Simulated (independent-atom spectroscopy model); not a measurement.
## X-ray fluorescence of BaEuHfSnO₆

Material: BaEuHfSnO₆, density 7.899 g/cm³ (from a DFT-relaxed cell). Simulated primary fluorescence of a thick homogeneous sample (Sherman equation, xraylib cascade cross sections); no secondary enhancement or detector response. Only a fixed set of main lines is modelled (Kα, Kβ; from Sc Lℓ, Lη, Lα, Lβ1-4,6,15, Lγ1-3; from Gd Mα and Mβ, which are rough), and Siegbahn partners within 80 eV are merged at their weighted mean. Lines under 1 keV or 0.3 % are left out.

Conditions: 40 keV photons, incidence 60°, take-off 40° from the surface.

```tsv
energy (keV)	assignment	relative intensity	depth (μm)
4.465	Ba Lα1,2	0.52	1.5
4.827	Ba Lβ1	0.32	1.8
7.893	Hf Lα1,2	0.85	3.1
9.023	Hf Lβ1	0.75	4.1
25.044	Sn Kα2	30.7	29
25.271	Sn Kα1	58.4	29
28.471	Sn Kβ1,3	20.1	35
29.112	Sn Kβ2	3.9	37
31.817	Ba Kα2	53.2	33
32.194	Ba Kα1	100.0	34
36.353	Ba Kβ1,3	35.5	40
37.257	Ba Kβ2	7.8	42
```

The depth is the 1/e sampling depth of each line in this geometry.

Question: How do the shares of the listed intensity compare with the atomic fractions?

Answer: Ba: 63.2 % of the intensity, 10.0 % of the atoms; Sn: 36.3 % of the intensity, 10.0 % of the atoms; Hf: 0.5 % of the intensity, 10.0 % of the atoms. Excitation, fluorescence yield and absorption in the matrix differ from line to line. No peak is listed for Eu, O (not excited, outside the range or under the cut).
